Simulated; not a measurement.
Consider the following.

Co:
```cif
data_Co2
_chemical_formula_sum 'Co2'
_space_group_name_H-M_alt 'P 1'
_space_group_IT_number 1
_cell_length_a 2.45593
_cell_length_b 2.45593
_cell_length_c 3.96777
_cell_angle_alpha 90.000
_cell_angle_beta 90.000
_cell_angle_gamma 120.000
loop_
_space_group_symop_operation_xyz
  'x, y, z'
loop_
_atom_site_label
_atom_site_type_symbol
_atom_site_fract_x
_atom_site_fract_y
_atom_site_fract_z
_atom_site_occupancy
Co1 Co 0.66667 0.33333 0.25000 1
Co2 Co 0.33333 0.66667 0.75000 1
```
The run is spin-polarised.

This is the PBEsol-relaxed structure.

All from PBEsol (plane waves, PAW), unless another level is named. Estimate the magnetic order.

ferromagnetic.

Space group P6_3/mmc (hcp (Mg type)). The cell was relaxed with PBEsol under the symmetry of its start. Spin order of the final state: ferromagnetic, chosen from 5 collinear starts compared on coarse meshes (ties went to the first, and starts can fall back to one state), not a proven ground state. Textbook magnetic order: ferromagnetic.

Potentials: the earlier of the program's two PAW sets. The files were generated under PBE; for other functionals the program regenerates the frozen cores, and for LDA and PBEsol the local potential too.
